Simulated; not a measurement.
**Property card for Li$_{3}$Sb**

Li3Sb:
```
CELL_PARAMETERS angstrom
      0.00000     3.27246     3.27246
      3.27246     0.00000     3.27246
      3.27246     3.27246     0.00000
ATOMIC_POSITIONS crystal
  Li 0.50000 0.50000 0.50000
  Li 0.75000 0.75000 0.75000
  Li 0.25000 0.25000 0.25000
  Sb 0.00000 0.00000 0.00000
```

Space group Fm-3m (No. 225); conventional cell a = 6.545 Å, b = 6.545 Å, c = 6.545 Å, α = 90.00°, β = 90.00°, γ = 90.00°.

Method: r²SCAN in a plane-wave PAW code. Structure relaxed to zero pressure with the same functional. Other levels are named where they apply.

**Cell and energy**

* **Volume per atom**: 17.52 Å³
* **Density**: 3.38 g/cm³
* **Formation energy from the elements (no fitted shifts)**: -0.73 eV/atom

**Electronic structure**

- Band gap = 1.10 eV (indirect)
- Valence-band maximum = on the K–Γ line, 83 % of the way from K
- Conduction-band minimum = at X (3 equivalent valleys)
- Smallest direct gap on the standard path = 3.01 eV
- Electron effective mass = 0.27, 0.27, 0.75 mₑ (principal values)
- Electron effective mass with spin–orbit coupling = 0.27, 0.27, 0.75 mₑ (principal values)
- Hole effective mass = 0.14, 0.36, 4.0 mₑ (principal values)
- Hole effective mass with spin–orbit coupling, band 1 of 2 at the edge = 0.29 along [100], 0.71 along [110], 0.94 along [111] (mₑ)
- Hole effective mass with spin–orbit coupling, band 2 of 2 at the edge = 0.25 along [100], 0.16 along [110], 0.16 along [111] (mₑ)
- HSE06 gap on the r²SCAN cell = 1.19 eV
- Gap with spin–orbit coupling = 0.91 eV

**Mechanics**

- Bulk modulus (Birch–Murnaghan fit) = 33.7 GPa
- Pressure derivative B′ = 3.8

**Charges**

* **Bader charges**: Li +0.85 to +0.88, Sb -2.58 e

The first step of the workflow began from a Materials Project structure, measured or hypothetical; the Crystallography Open Database files this formula in space group No. 225, but the cells were not matched. Whether it is the stable phase at ambient conditions was not checked. Symmetry was held in the r²SCAN relaxation; its stability against distortions is not shown here. The references are the lowest solids computed at this level, not always the standard phases. Scalar-relativistic: spin–orbit coupling is off unless named, which matters more the heavier the elements.

Potentials: the later of the program's two PAW sets.
